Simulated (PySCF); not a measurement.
## What different calculations give for BrHg (SMILES [Br][Hg], multiplicity 2)

**Molecular properties.** Dipole moment: 2.78 D (B3LYP/def2-TZVPD, PySCF) [1]. Dipole moment: 2.62 D (B3LYP/def2-TZVPD, PySCF) [2]. Dipole moment: 2.62 D (PBE/def2-TZVPD, PySCF) [1]. Dipole moment: 2.45 D (PBE/def2-TZVPD, PySCF) [2]. Dipole moment: 3.07 D (ωB97X/def2-TZVPD, PySCF) [1]. Mean static polarisability: 63.4 bohr³ (B3LYP/def2-TZVPD, PySCF) [1]. Mean static polarisability: 62.0 bohr³ (B3LYP/def2-TZVPD, PySCF) [2]. Mean static polarisability: 62.9 bohr³ (PBE/def2-TZVPD, PySCF) [1]. Mean static polarisability: 61.8 bohr³ (PBE/def2-TZVPD, PySCF) [2]. Mean static polarisability: 65.8 bohr³ (ωB97X/def2-TZVPD, PySCF) [1].

[1] gas phase, geometry B3LYP-D3(BJ)/def2-TZVP. [2] gas phase, geometry r2SCAN-D4/def2-TZVP.

Each value carries the errors of the level beside it; levels differ from row to row.
